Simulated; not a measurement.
### Question
LaSb (rock salt, Fm-3m) is relaxed with DFT-r²SCAN with PAW potentials. What lattice parameters of the conventional cell result?

### Answer
a = 6.564 Å.

### Question
Is it a metal or does it have a gap at this level?

### Answer
No gap at this level.

The first step of the workflow began from a Materials Project structure, measured or hypothetical; the Crystallography Open Database files this formula in space group No. 225, but the cells were not matched. Its standing as an ambient phase is unchecked. The cell was relaxed with r²SCAN under the symmetry of its start; whether a distortion lowers the energy is not shown. A small band overlap can be real or an error of a semilocal functional. Spin–orbit coupling is left out wherever it is not named.

Potentials: the later of the program's two PAW sets.
